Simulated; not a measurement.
# Sc2AlF3: balancing the decomposition

Theory: DFT PBE, scalar-relativistic, plane waves, PAW. Settings: cutoff 420 eV, Γ-centred meshes spaced at most about 0.3 Å⁻¹, and about 0.25 Å⁻¹ or finer for metals (2π included), Gaussian smearing. No spin polarisation.

The zero of energy is the elements' standard structures at the same level (F₂ as a molecule); no fitted shifts are applied.

These are static total energies at zero pressure.

A trial structure of Sc2AlF3 (reached from: Mg2Ni3P type (R-3m); relaxed: space group R-3m (No. 166), a = 5.090 Å, c = 15.288 Å) has a formation energy of -2.251 eV/atom. At its composition the lowest mixture among the elements and 7 reference phases computed alike (others may be missing) consists of these:

```csv
phase,source,ΔE_f (eV/atom)
ScAl (Pm-3m),Materials Project,-0.448
ScF3 (Pm-3m),Materials Project,-3.968
```

Question: Write the balanced decomposition and find its energy per atom, per formula unit and per mole of formula units.

Answer: Balancing Sc, Al and F gives Sc2AlF3 → ScAl + ScF3. The left side holds 6 atoms, and the products take 2/6 (ScAl) and 4/6 (ScF3) of them. The mixture therefore lies at 2/6 × (-0.448) + 4/6 × (-3.968) = -2.795 eV/atom. The reaction energy is -2.795 − (-2.251) = -0.544 eV/atom. Times 6 atoms that is -3.264 eV per Sc2AlF3, and times 96.485 it is -315 kJ per mole of Sc2AlF3. Decomposition is downhill, so the trial structure is unstable against this mixture.
